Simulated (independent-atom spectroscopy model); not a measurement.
# X-ray reflectivity of Pt / Al / PbS / Si

Model calculation of the specular X-ray reflectivity by Parratt recursion with Névot-Croce roughness and Henke factors; no beam divergence or background; θ is the grazing angle of incidence, not 2θ. Photon energy 8047.8 eV; layers from the top.

| layer | density (g/cm³) | thickness (nm) | roughness of its top (nm) |
| --- | --- | --- | --- |
| Pt | 19.88 | 27.2 | 0.15 |
| Al | 2.3 | 11.7 | 0.45 |
| PbS | 7.17 | 4.56 | 0.8 |
| Si | 2.33 | substrate | 0.61 |

(θ (°), log₁₀ R): (0.070, -0.01), (0.090, -0.01), (0.110, -0.02), (0.130, -0.02), (0.150, -0.02), (0.170, -0.03), (0.190, -0.03), (0.210, -0.03), (0.230, -0.04), (0.250, -0.04), (0.270, -0.05), (0.290, -0.05), (0.310, -0.06), (0.330, -0.06), (0.350, -0.07), (0.370, -0.07), (0.390, -0.08), (0.410, -0.09), (0.430, -0.10), (0.450, -0.11), (0.470, -0.13), (0.490, -0.15), (0.510, -0.18), (0.530, -0.22), (0.550, -0.30), (0.570, -0.44), (0.590, -0.59), (0.610, -0.66), (0.630, -0.88), (0.650, -1.09), (0.670, -1.01), (0.690, -1.02), (0.710, -1.19), (0.730, -1.43), (0.750, -1.54), (0.770, -1.47), (0.790, -1.37), (0.810, -1.38), (0.830, -1.57), (0.850, -1.95)

The reflectivity stays below one half from 0.57° on. Away from its ends the grid shows 2 minima deeper than 0.02 in log₁₀ R, and log₁₀ R is -2.0 at 0.85°.
